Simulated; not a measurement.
An input:

Input:
```yaml
crystal:
  lattice:
    - [3.0194829918, 0.0, 0.0]
    - [0.0, 3.0194829918, 0.0]
    - [0.0, 0.0, 3.0194829918]
  atoms:
    - { symbol: Ga, position: [0.0, 0.0, 0.0] }
    - { symbol: Ir, position: [0.5, 0.5, 0.5] }
kpoints:
  mp_grid: { grid: [14, 14, 14] }
  band_path:
    path:
      - [[0.0, 0.0, 0.0], [0.0, 0.5, 0.0], [0.5, 0.5, 0.0], [0.0, 0.0, 0.0], [0.5, 0.5, 0.5], [0.0, 0.5, 0.0]]  # Γ-X-M-Γ-R-X
      - [[0.5, 0.5, 0.5], [0.5, 0.5, 0.0]]  # R-M
    npoints: 18
basis: { xc_grid: 2 }
hamiltonian:
  xc: pbesol
  pseudopotentials: { kind: paw }
scf:
  n_extra_bands: 8
  convergence: { dr2_threshold: 0.0000000001 }
  occupations: { method: gaussian, width: 0.1 }
checkpoint: { write: metal.run }
output:
  forces: true
  stress: true
  eigenvalues: true
  cutoff_correction: 700 eV
  dos:
    e_range: [-15.0, 12.0]
    de: 0.05
    nscf_kmesh: { grid: [21, 21, 21] }
    projected: { site_lists: { cell: [Ga, Ir] } }
```

Q: How many symmetry operations and irreducible k-points will the run report?

A: 48 operations, 120 of 2744 k-points.

Q: With a cutoff of 420 eV, how many plane waves at Γ?

A: 515.

It took roughly 18 core-seconds on shared server cores.

Space group Pm-3m (CsCl type). The workflow started from a Materials Project entry (that database holds measured and hypothetical structures alike); the Crystallography Open Database files this formula in space group No. 221, but the cells were not matched. Whether it is the stable phase at ambient conditions was not checked. The cell was relaxed with PBEsol under the symmetry of its start; of distortions, only those at the zone centre were tested. The run is not spin-polarised. Scalar-relativistic: spin–orbit coupling is off unless named, which matters more the heavier the elements.

Potentials: the later of the program's two PAW sets.

The program is a plane-wave DFT code.
